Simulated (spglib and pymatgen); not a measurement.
Film: Sr(ZnSb)2, P-3m1 (No. 164), a = b = 4.5129 Å, c = 7.7399 Å, α = β = 90.00°, γ = 120.00°.

Substrate: GaAs, F-43m (No. 216), a = b = c = 5.7502 Å, α = β = γ = 90.00°; face (001).

Find a small coincidence cell for low-index faces of Sr(ZnSb)2 on GaAs (001), and its misfit.

Several could match; the one computed here: lattice matching after Zur and McGill, cells up to 250 Å², about 3 % in length and 1 % in angle, strain as put on the film; geometry alone, chemistry at the interface ignored.

```json
[
 {"film face": "(001)", "film meshes": "14", "substrate meshes": "15", "area (Å²)": "248.0", "side 1 (Å)": "12.20", "side 2 (Å)": "20.33", "angle (°)": "90.0", "strain 1 (%)": "+2.2", "strain 2 (%)": "-1.7"},
 {"film face": "(100)", "film meshes": "7", "substrate meshes": "15", "area (Å²)": "248.0", "side 1 (Å)": "12.20", "side 2 (Å)": "20.33", "angle (°)": "90.0", "strain 1 (%)": "+2.6", "strain 2 (%)": "-1.1"},
 {"film face": "(110)", "film meshes": "none", "substrate meshes": "–", "area (Å²)": "–", "side 1 (Å)": "–", "side 2 (Å)": "–", "angle (°)": "–", "strain 1 (%)": "–", "strain 2 (%)": "–"},
 {"film face": "(012)", "film meshes": "none", "substrate meshes": "–", "area (Å²)": "–", "side 1 (Å)": "–", "side 2 (Å)": "–", "angle (°)": "–", "strain 1 (%)": "–", "strain 2 (%)": "–"}
]
```

GaAs: Structure: Materials Project mp-2534, relaxed with DFT.

Coordinates from mp-7431 of the Materials Project (computed, not measured). Analysis: spglib and pymatgen, 0.01 Å.
